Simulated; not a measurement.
GaAgSe₂ (chalcopyrite)

```xyz
8
Lattice="-3.0229 3.0229 5.6329 3.0229 -3.0229 5.6329 3.0229 3.0229 -5.6329" Properties=species:S:1:pos:R:3 pbc="T T T"
Ag     0.0000     3.0229     2.8164
Ag     0.0000     0.0000     0.0000
Ga     3.0229     0.0000     2.8164
Ga     0.0000     0.0000     5.6329
Se     1.5115     1.6844    -1.4082
Se     1.5115     1.3385     4.2247
Se     4.3614     1.5115     1.4082
Se    -1.3385     1.5115     7.0411
```

The volume is varied about the relaxed value V₀ at fixed cell shape. The atoms relax within the cell's symmetry.

All values below come from PBE (plane waves to 420 eV, PAW, scalar-relativistic). k mesh 8×8×8 (Γ-centred), Fermi-Dirac smearing 0.05 eV. The energy includes the smearing's −TS. Stress and pressure are positive under compression. With the shape held, the modulus is that of even scaling; a crystal free to change shape is softer. GaAgSe2 was relaxed with its symmetry unable to fall. Relaxed GaAgSe2 has the space group of a phase filed in the COD or a table of measured cells, and wasn't matched to it further. The zero of ΔE is the relaxed starting cell.

The scan covers V/V₀ from 0.940 to 1.060 in 11 points.

What is ΔE at V/V₀ = 1.060?

13.0 meV/atom.

What is ΔE at V/V₀ = 0.940?

16.4 meV/atom.

What pressure does the cell carry at V/V₀ = 0.940?

3.63 GPa.

(A scan under strain: stresses follow from slopes of the energy per volume, elastic moduli from its curvatures.)
